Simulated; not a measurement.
# CBr2, a known structure type with other elements, at an estimated volume

```
C Br
1.0
     6.65467    0.00000    0.00000
     0.00000    5.98730    0.00000
     0.00000    0.00000    3.49770
C Br
2 4
Direct
  0.00000 0.00000 0.00000
  0.50000 0.50000 0.50000
  0.35900 0.27000 0.00000
  0.64100 0.73000 0.00000
  0.85900 0.23000 0.50000
  0.14100 0.77000 0.50000
```

Single point with PBE, no spin polarisation. Cutoff 420 eV, PAW datasets, 5×6×10 Γ-centred k mesh, fermi-dirac filling (width 0.1 eV).

Is there a gap?

Counting bands on this mesh leaves a gap of 0.23 eV, but it is narrow, so a finer mesh and a narrower smearing would have to settle it.

Is the cell too large or too small?

The pressure is -2.2 GPa (compression positive), so with the atoms held at these fractions the cell would first shrink. The principal stresses -2.8, -2.2, -1.4 GPa differ, so its shape would change too.

What do density and ELF say about some of the short contacts?

C–Br at 2.42 Å: least valence density 0.40 e/Å³ and ELF 0.47 there. These are pseudo-fields; inside the PAW spheres they differ from the all-electron ones.

Where is the largest force?

The largest is on Br5 (and as large on other atoms): 0.18 eV/Å, components (-0.18, -0.03, 0.00). It makes 107° with the line to a nearest neighbour, C1 at 2.42 Å.

Origin: a known structure type with other elements, at an estimated volume, so it need not be a known compound. Caveats: the gap is not wide against the smearing.

Cost: the run behind this (6 atoms in its input) took 44 s of wall time on one thread (processor not recorded). The program was a development build.
